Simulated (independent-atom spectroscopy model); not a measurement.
Ce₄InCo₂Ge₄: neutron scattering length density

Material: Ce₄InCo₂Ge₄, density 7.523 g/cm³ (from a cell in the Crystallography Open Database). Calculated from tabulated bound coherent scattering lengths (real part) and cross sections, with absorption scaled as 1/v; nuclear scattering only. The compound holds a resonant absorber, so the scattering length and the 1/v rule are uncertain.

Wavelength 4 Å.

- Scattering length density: 2.56 × 10⁻⁶ Å⁻²
- Critical q: 0.0113 Å⁻¹
- Absorption coefficient: 2.60 cm⁻¹
- Incoherent coefficient: 0.0454 cm⁻¹
- N × coherent cross section (no crystal structure): 0.205 cm⁻¹
- 1/e length, absorption and incoherent: 3.78 mm
- X-ray scattering length density at Cu Kα (rₑNΣf₁, Henke): 52.6 × 10⁻⁶ Å⁻²
